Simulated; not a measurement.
Sn$_{2}$Au (cubic Laves (MgCu2 type)) was relaxed and computed twice (plane waves, PAW), once with PBEsol and once with r²SCAN.

```json
[
 {"": "cell", "run 1": "a = 8.5506 Å, b = 8.5506 Å, c = 8.5506 Å, α = 90.00°, β = 90.00°, γ = 90.00°", "run 2": "a = b = c = 8.4433 Å, α = β = γ = 90.00°"},
 {"": "ΔH_f (eV/atom)", "run 1": "0.57", "run 2": "0.45"},
 {"": "B₀ by P(V) fit (GPa)", "run 1": "53.8", "run 2": "59.6"}
]
```

Task: Which run used which functional?

Result: Run 1 is r²SCAN, run 2 is PBEsol.

Constructed cells (a structure type filled with these elements, in neither database checked): Sn2Au, cubic Laves (MgCu2 type). Unstable at this level: Sn2Au, cubic Laves (MgCu2 type) with PBEsol. All cells were relaxed under the symmetry of their starts (and spin orders); stability against distortions was not tested throughout. Spin–orbit coupling is left out wherever it is not named.

Potentials: the earlier of the program's two PAW sets. The files were generated under PBE; for other functionals the program regenerates the frozen cores, and for LDA and PBEsol the local potential too.

The program is a plane-wave DFT code.

Formation energies count from the lowest solids of the elements computed at the same level, not from gases.
